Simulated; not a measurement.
Relaxed-ion elastic tensor of SnS in space group Pnma (No. 62; Sn on 4c, S on 4c) in GPa (Voigt order), plane-wave PAW PBEsol; density 5.38 g/cm³, 23.25 Å³ per atom.

```
48.6  33.2  21.8   0.0   0.0   0.0
33.2  83.2  29.8   0.0   0.0   0.0
21.8  29.8  97.2   0.0   0.0   0.0
 0.0   0.0   0.0  27.9   0.0   0.0
 0.0   0.0   0.0   0.0  27.8   0.0
 0.0   0.0   0.0   0.0   0.0  46.3
```

Is the crystal mechanically stable?

Yes: the smallest eigenvalue of C is 27.8 GPa.

Work out the Voigt, Reuss and Hill averages.

K_V = 44.3, K_R = 40.2, K_H = 42.2; G_V = 30.0, G_R = 25.8, G_H = 27.9 GPa.

Give Young's modulus, Poisson's ratio, Pugh's ratio and the universal anisotropy index.

E = 9KG/(3K + G) = 68.6 GPa; ν = 0.23; K/G = 1.51 (brittle by the Pugh limit of 1.75); A_U = 5G_V/G_R + K_V/K_R − 6 = 0.91.

Estimate the sound speeds and the Debye temperature.

v_l = √((K + 4G/3)/ρ) = 3840 m/s, v_t = √(G/ρ) = 2280 m/s, mean 2520 m/s; Θ = (h/k)(3n/4πV)^(1/3) v_m = 263 K.

How much does each axis shrink under pressure?

Linear compressibilities β_i = Σ_j S_ij (j = 1 to 3): x 15, y 3.8, z 5.6 per TPa.

The PBEsol relaxation kept the symmetry of its start; of distortions, only those at the zone centre were tested. The volume moved by 38 % from the start of the relaxation. As this level gives no gap, shear constants depend on the k-mesh and smearing (Fermi–Dirac, 0.1 eV here). Scalar-relativistic: spin–orbit coupling is off unless named, which matters more the heavier the elements.

Potentials: the later of the program's two PAW sets.
